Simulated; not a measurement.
## CdTe, first-principles data

CdTe:
```xyz
2
Lattice="0.0000 2.9988 2.9988 2.9988 0.0000 2.9988 2.9988 2.9988 0.0000" Properties=species:S:1:pos:R:3 pbc="T T T"
Cd     0.0000     0.0000     0.0000
Te     2.9988     2.9988     2.9988
```

Space group Fm-3m (No. 225), rock salt; conventional cell a = b = c = 5.998 Å, α = β = γ = 90.00°.

Method: the unnamed program at the PBEsol level (PAW). The cell and atoms are relaxed at this level. Other levels are named where they apply.

**Cell and energy**

- Volume per atom = 26.97 Å³
- Density = 7.39 g/cm³
- Formation energy from the elements (no fitted shifts) = -0.26 eV/atom

**Electronic structure**

- Electronic character = metallic (no gap)
- Density of states at the Fermi level = 0.58 states/eV per atom (mean over ±0.08 eV)
- Gap with spin–orbit coupling = none (metallic)

**Mechanics**

- Bulk modulus (Birch–Murnaghan fit) = 56.1 GPa
- Pressure derivative B′ = 4.9
- Elastic constants (relaxed ions, GPa) = C11 = 103, C12 = 33.3, C44 = 17.0
- Mechanical stability = stable (all eigenvalues of C positive)
- Hill bulk and shear moduli = 56.4 and 22.7 GPa
- Young's modulus = 60.0 GPa
- Poisson's ratio = 0.32
- Debye temperature from the elastic constants = 195 K

This is a known high-pressure phase of the composition, computed here at zero pressure and temperature. The PBEsol relaxation kept the symmetry of its start; whether a distortion lowers the energy is not shown. As this level gives no gap, shear constants depend on the k-mesh and smearing (Fermi–Dirac, 0.1 eV here). The references are the lowest solids computed at this level, not always the standard phases. Spin–orbit coupling is left out wherever it is not named.

Potentials: the earlier of the program's two PAW sets. The files were generated under PBE; for other functionals the program regenerates the frozen cores, and for LDA and PBEsol the local potential too.
